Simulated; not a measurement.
A plane-wave DFT run (scalar-relativistic PAW potentials unless the input names others): input and command.

```yaml
crystal:
  lattice:
    - [0.0, 4.0877233243, 4.0877233243]
    - [4.0877233243, 0.0, 4.0877233243]
    - [4.0877233243, 4.0877233243, 0.0]
  atoms:
    - { symbol: Ba, position: [0.25, 0.25, 0.25] }
    - { symbol: Ba, position: [0.75, 0.75, 0.75] }
    - { symbol: Cu, position: [0.5, 0.5, 0.5], spin: 0.69 }
    - { symbol: W, position: [0.0, 0.0, 0.0] }
    - { symbol: O, position: [0.7626602595, 0.2373397405, 0.2373397405] }
    - { symbol: O, position: [0.2373397405, 0.7626602595, 0.2373397405] }
    - { symbol: O, position: [0.2373397405, 0.7626602595, 0.7626602595] }
    - { symbol: O, position: [0.7626602595, 0.2373397405, 0.7626602595] }
    - { symbol: O, position: [0.2373397405, 0.2373397405, 0.7626602595] }
    - { symbol: O, position: [0.7626602595, 0.7626602595, 0.2373397405] }
basis:
  ecutwfc: "250 eV"
kpoints:
  mp_grid: { grid: [8, 8, 8] }
hamiltonian:
  xc: pbe
  hubbard: { sites: [{ species: W, l: d, u_eff: 3.0 }], double_counting: fll }
scf:
  occupations: { method: tetrahedron }
output:
  forces: true
  eigenvalues: true
  stress: true
magnetization:
  spin_polarized: true
```

```bash
dft run input.yaml --threads 1 --pin off --max-ram 2560MiB --backend cpu --events-out ev --progress --plain --runs-dir out
```

Abridged log:
```
Warning: output.forces, output.stress, relax.cell or npt_langevin: where a Kohn–Sham band that disperses or a degenerate level is filled in part under the method tetrahedron, the forces or the stress that this run publishes need not agree with its energy (scf.occupations.method in the input reference, under Limitations); prefer a smearing scheme for the forces or the stress
Warning: basis.ecutwfc = 250 eV is below the records' recommended 420 eV, and the density's cutoff is lower with it unless basis.ecutrho_ratio is high enough to keep the records' density cutoff: compare with a run at a higher cutoff
Basis set: ecut = 250 eV, 1243 PW (Γ), exchange–correlation on 60×60×60 points (8 copies of the dense FFT grid, shifted against one another)
Bands: 55, of which v1, the nominal top of the filled ones, is band 45 counted from 1 (44 counted from 0)
Symmetry: 48 space group operations
k-points: 29 of 512
SCF iter   1: F=—  HF=-32312.228835 eV  |F-HF|=—  |Δ(HF+E_count)|=         —  Δρ=6.19e-2 (↑4.91e-2 ↓6.19e-2) dr2=2.89e1  dr2_m=5.12e-1  M=0.435 μB ∫|m|=0.445 μB  β_m=0.30  ethr=3.10e-3  ⟨swp⟩=8.0  Hψ=13758  notcnv=0
spin=Collinear: Kerker preconditioning applied to the charge; magnetization (m = ρ↑ − ρ↓) channel mixes plain (no charge-response kernel on spin).
SCF iter   2: F=—  HF=-32308.503574 eV  |F-HF|=—  |Δ(HF+E_count)|=    3.73e0  Δρ=3.93e-2 (↑3.62e-2 ↓3.93e-2) dr2=1.63e1  dr2_m=9.19e-2  M=0.628 μB ∫|m|=0.643 μB  β_m=0.30  ethr=3.10e-3  ⟨swp⟩=3.0  Hψ=5715  notcnv=0  defer=197
SCF iter   3: F=—  HF=-32303.938517 eV  |F-HF|=—  |Δ(HF+E_count)|=    4.57e0  Δρ=1.19e-2 (↑9.04e-3 ↓1.19e-2) dr2=7.18e-1  dr2_m=3.84e-2  M=0.852 μB ∫|m|=0.872 μB  β_m=1.00  ethr=3.10e-3  ⟨swp⟩=5.0  Hψ=11071  notcnv=0  defer=164
SCF iter   4: F=—  HF=-32303.916746 eV  |F-HF|=—  |Δ(HF+E_count)|=   2.18e-2  Δρ=9.63e-3 (↑6.91e-3 ↓9.63e-3) dr2=4.98e-1  dr2_m=2.45e-2  M=1.000 μB ∫|m|=1.041 μB  β_m=1.00  ethr=8.06e-4  ⟨swp⟩=1.9  Hψ=3616  notcnv=0  defer=168
SCF iter   5: F=—  HF=-32303.784647 eV  |F-HF|=—  |Δ(HF+E_count)|=   1.32e-1  Δρ=8.27e-3 (↑5.09e-3 ↓8.27e-3) dr2=1.81e-1  dr2_m=8.36e-3  M=1.000 μB ∫|m|=1.049 μB  β_m=0.30  ethr=5.59e-4  ⟨swp⟩=3.4  Hψ=6203  notcnv=0  defer=176
SCF iter   6: F=—  HF=-32303.801900 eV  |F-HF|=—  |Δ(HF+E_count)|=   1.73e-2  Δρ=3.41e-3 (↑3.06e-3 ↓3.41e-3) dr2=9.98e-2  dr2_m=4.48e-4  M=1.000 μB ∫|m|=1.058 μB  β_m=1.00  ethr=2.04e-4  ⟨swp⟩=3.4  Hψ=6932  notcnv=0  defer=227
SCF iter   7: F=—  HF=-32303.794176 eV  |F-HF|=—  |Δ(HF+E_count)|=   7.72e-3  Δρ=2.12e-3 (↑1.52e-3 ↓2.12e-3) dr2=8.12e-3  dr2_m=1.33e-3  M=1.000 μB ∫|m|=1.061 μB  β_m=0.30  ethr=1.12e-4  ⟨swp⟩=3.3  Hψ=5868  notcnv=0  defer=235
SCF iter   8: F=—  HF=-32303.806893 eV  |F-HF|=—  |Δ(HF+E_count)|=   1.27e-2  Δρ=1.68e-3 (↑1.61e-3 ↓1.68e-3) dr2=1.97e-2  dr2_m=9.54e-4  M=1.000 μB ∫|m|=1.064 μB  β_m=0.30  ethr=9.13e-6  ⟨swp⟩=3.7  Hψ=6281  notcnv=0  defer=238
   ...
SCF iter  15: F=—  HF=-32303.809270 eV  |F-HF|=—  |Δ(HF+E_count)|=   3.71e-5  Δρ=4.44e-5 (↑2.36e-5 ↓4.44e-5) dr2=2.98e-6  dr2_m=5.40e-7  M=1.000 μB ∫|m|=1.075 μB  β_m=0.30  ethr=1.28e-8  ⟨swp⟩=3.4  Hψ=4988  notcnv=0  defer=239
SCF iter  16: F=—  HF=-32303.809290 eV  |F-HF|=—  |Δ(HF+E_count)|=   2.02e-5  Δρ=1.58e-5 (↑1.58e-5 ↓1.41e-5) dr2=3.68e-7  dr2_m=2.26e-7  M=1.000 μB ∫|m|=1.075 μB  β_m=0.30  ethr=3.35e-9  ⟨swp⟩=2.5  Hψ=5304  notcnv=0  defer=239
Mixer restart at iter 16: flushing history
spin-set hold released at iteration 16 (settled: charge residual and site-moment steps within their bounds): the magnetisation degrees of freedom join the quasi-Newton model from the next iteration; the mixer history was flushed
SCF iter  17: F=—  HF=-32303.809301 eV  |F-HF|=—  |Δ(HF+E_count)|=   1.10e-5  Δρ=2.00e-5 (↑1.20e-5 ↓2.00e-5) dr2=8.49e-7  dr2_m=2.62e-7  M=1.000 μB ∫|m|=1.075 μB  β_m=0.65  ethr=4.13e-10  ⟨swp⟩=2.7  Hψ=5995  notcnv=0  defer=239
SCF iter  18: F=—  HF=-32303.809313 eV  |F-HF|=—  |Δ(HF+E_count)|=   1.18e-5  Δρ=1.91e-5 (↑1.58e-5 ↓1.91e-5) dr2=6.83e-7  dr2_m=1.04e-7  M=1.000 μB ∫|m|=1.076 μB  β_m=0.59  ethr=4.13e-10  ⟨swp⟩=4.1  Hψ=7031  notcnv=0  defer=239
SCF iter  19: F=—  HF=-32303.809312 eV  |F-HF|=—  |Δ(HF+E_count)|=   2.43e-7  Δρ=1.59e-5 (↑6.92e-6 ↓1.59e-5) dr2=4.96e-7  dr2_m=8.25e-8  M=1.000 μB ∫|m|=1.076 μB  β_m=0.55  ethr=4.13e-10  ⟨swp⟩=2.7  Hψ=5982  notcnv=0  defer=239
SCF iter  20: F=-32303.809312 eV  HF=-32303.809312 eV  |F-HF|=3.65e-8  |Δ(HF+E_count)|=   6.96e-8  Δρ=5.91e-6 (↑2.61e-6 ↓5.91e-6) dr2=6.55e-8  dr2_m=1.82e-8  M=1.000 μB ∫|m|=1.076 μB  β_m=0.64  ethr=1.12e-10  ⟨swp⟩=10.3  Hψ=15359  notcnv=0
SCF iter  21: F=-32303.809312 eV  HF=-32303.809312 eV  |F-HF|=2.61e-9  |Δ(HF+E_count)|=   4.87e-8  Δρ=2.83e-6 (↑2.17e-6 ↓2.83e-6) dr2=1.08e-8  dr2_m=5.33e-9  M=1.000 μB ∫|m|=1.076 μB  β_m=0.82  ethr=7.36e-11  ⟨swp⟩=2.0  Hψ=9501  notcnv=0
SCF iter  22: F=-32303.809312 eV  HF=-32303.809312 eV  |F-HF|=4.26e-10  |Δ(HF+E_count)|=   2.23e-9  Δρ=8.58e-7 (↑4.88e-7 ↓8.58e-7) dr2=1.28e-9  dr2_m=4.20e-10  M=1.000 μB ∫|m|=1.076 μB  ethr=1.22e-11  ⟨swp⟩=1.3  Hψ=8931  notcnv=0
SCF 1 converged in 22 iterations: F = -32303.809312 eV  dr2 = 1.28e-9
this state was not tested for a lower state beside it, because cold or Methfessel-Paxton smearing, or corrected tetrahedra, fill the levels in a way that the test cannot read (fill_not_monotonic; see scf.lower_state_search)
SCF converged after 22 iterations
Magnetization: 1.0000 μB (45.0000 up, 44.0000 down)
Absolute magnetization: 1.0745 μB (∫|ρ↑−ρ↓|, with the PAW one-centre terms)
Spin contamination: 0.0011 ħ² per cell (⟨S²⟩ above its minimum at these occupations)
Per-site moments (μB) at R_I (Å): [(-0.00146822, 1.19307764), (-0.00146822, 1.19307764), (0.56593149, 0.88578803), (-0.00113346, 0.80039783), (0.07144358, 0.80039783), (0.07144358, 0.80039783), (0.07144358, 0.80039783), (0.07144358, 0.80039783), (0.07144358, 0.80039783), (0.07144358, 0.80039783)]
Free energy (F): -32303.809312 eV
Harris-Foulkes:  -32303.809312 eV  (|F-HF|=4.26e-10)
Internal energy: -32303.809341 eV  (E = F + TS)
E sigma→0 (E₀):  -32303.809312 eV
Entropy (-TS):   0.000029 eV (0.003 meV/atom)
Fermi energy:    10.575373 eV
--- Forces (eV/Å), atoms counted from 1 ---
  atom   1  Ba     0.00000000     0.00000000     0.00000000
  atom   2  Ba     0.00000000     0.00000000     0.00000000
  atom   3  Cu     0.00000000     0.00000000     0.00000000
  atom   4  W      0.00000000     0.00000000     0.00000000
  atom   5  O      0.00075607     0.00000000     0.00000000
  atom   6  O      0.00000000     0.00075607     0.00000000
  atom   7  O     -0.00075607     0.00000000     0.00000000
  atom   8  O      0.00000000    -0.00075607     0.00000000
  atom   9  O      0.00000000     0.00000000     0.00075607
  atom  10  O      0.00000000     0.00000000    -0.00075607
--- Stress (GPa, compression-positive) ---
       -1.707019       0.000000       0.000000
        0.000000      -1.707019       0.000000
        0.000000       0.000000      -1.707019
  P = ⅓ Tr σ = -1.7070 GPa (-17.070 kbar)
Occupation matrices written to <dir>
```

Apart from outputs, empty bands and the relaxation, which only the reference makes, the input differs from a reference run on usual settings in basis.ecutwfc: 420 → "250 eV"; scf.occupations.width: 0.1 → not typed; scf.occupations.method: "gaussian" → "tetrahedron"; hamiltonian.hubbard: not typed → {"sites": [{"species": "W", "l": "d", "u_eff": 3.0}], "double_counting": "fll"}. The reference, at the same geometry, ended its own course with pressure 0.00 GPa, largest force 0.003 eV/Å, no gap on the mesh. This run converged in 22 SCF iterations with an energy at zero smearing 1.7 eV/atom above the reference's (the Hamiltonian itself differs), pressure -1.71 GPa, largest force 0.001 eV/Å, no gap on the mesh. Its cutoff is looser than usual. The Hamiltonian differs as well, so the change in the result can't be put down to that alone.

It took 67 s on 1 thread of Arm Neoverse N1, on a shared host, peak memory 0.56 GiB.